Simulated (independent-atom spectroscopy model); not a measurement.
## X-ray reflectivity of Co / In₂O₃ / La / Si

Calculated: specular X-ray reflectivity by Parratt recursion with Névot-Croce roughness and Henke factors; no beam divergence or background; θ is the grazing angle of incidence, not 2θ. Photon energy 10000 eV; layers from the top.

| layer | density (g/cm³) | thickness (nm) | roughness of its top (nm) |
| --- | --- | --- | --- |
| Co | 7.61 | 2.9 | 0.51 |
| In₂O₃ | 6.26 | 2.88 | 0.15 |
| La | 5.91 | 19.2 | 0.2 |
| Si | 2.33 | substrate | 0.53 |

(θ (°), log₁₀ R): (0.080, -0.02), (0.110, -0.03), (0.140, -0.05), (0.170, -0.06), (0.200, -0.08), (0.230, -0.13), (0.260, -0.26), (0.290, -0.69), (0.320, -0.76), (0.350, -0.95), (0.380, -1.38), (0.410, -1.41), (0.440, -1.39), (0.470, -1.67), (0.500, -2.07), (0.530, -2.00), (0.560, -1.94), (0.590, -2.15), (0.620, -2.55), (0.650, -2.51), (0.680, -2.35), (0.710, -2.45), (0.740, -2.77), (0.770, -2.93), (0.800, -2.74), (0.830, -2.70), (0.860, -2.90), (0.890, -3.23), (0.920, -3.24), (0.950, -3.10), (0.980, -3.16), (1.010, -3.46), (1.040, -3.88), (1.070, -3.79), (1.100, -3.67), (1.130, -3.85), (1.160, -4.44), (1.190, -4.93), (1.220, -4.39), (1.250, -4.38), (1.280, -4.88), (1.310, -5.38), (1.340, -4.59), (1.370, -4.40), (1.400, -4.57), (1.430, -4.94), (1.460, -4.75), (1.490, -4.47), (1.520, -4.45), (1.550, -4.69), (1.580, -4.97), (1.610, -4.83), (1.640, -4.67), (1.670, -4.74), (1.700, -5.03), (1.730, -5.26), (1.760, -5.07), (1.790, -4.96), (1.820, -5.07), (1.850, -5.34)

The reflectivity stays below one half from 0.29° on. Away from its ends the grid shows 10 minima deeper than 0.02 in log₁₀ R, and log₁₀ R is -5.3 at 1.85°.
